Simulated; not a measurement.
A sheet of C3H (diamond (111) sheet of 3 bilayers, P-3m1 in the vacuum cell, 8 atoms) is relaxed with the unnamed program at the PBE level (PAW). What in-plane lattice and thickness result?

a = 2.529 Å; 6.81 Å between the outermost nuclei.

Band gap: 2.88 eV (direct). Valence-band maximum: at Γ. Conduction-band minimum: at Γ. Ionisation potential (Kohn–Sham): 3.84 eV. Electron affinity (Kohn–Sham): 0.96 eV. Electron effective mass, in the valley at Γ: 1.1 mₑ. Hole effective mass, in the valley at Γ: band 1: 0.83 mₑ; band 2: 0.28 mₑ.

The layer was typed in or built on a layer type; whether it exists free-standing was not checked. Symmetry was held in the PBE relaxation; its stability against distortions is not shown here.

Potentials: the later of the program's two PAW sets.
